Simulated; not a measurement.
Monolayer Mo (buckled honeycomb, P-3m1 in the vacuum cell, 2 atoms) under equal strain ε along x and y, atoms relaxed, plane-wave PAW r²SCAN+D4. Strained cells keep size and symmetry, so the buckling height can relax but ripples longer than the cell are not allowed; words on stability below refer to the unstrained layer.

| ε (%) | tension xx (N/m) |
|---|---|
| -4 | -7.16 |
| -2 | -2.83 |
| 0 | -0.01 |
| 2 | ? |
| 4 | 4.72 |

**Question.** Fit the shown tensions and predict the withheld one.

**Answer.** A parabola gives σ = 0.19 + 146.9ε + (-859)ε² N/m, whose slope estimates C11 + C12. At ε = 0.02 that is 2.78 N/m. The run itself gave 2.49 N/m.

The layer was typed in or built on a layer type; whether it exists free-standing was not checked. The cell was relaxed with r²SCAN+D4 under the symmetry of its start; whether a distortion lowers the energy is not shown. The workflow began spin-polarised and lost its moments. The pairwise dispersion correction was not fitted to metals.

Potentials: the later of the program's two PAW sets.
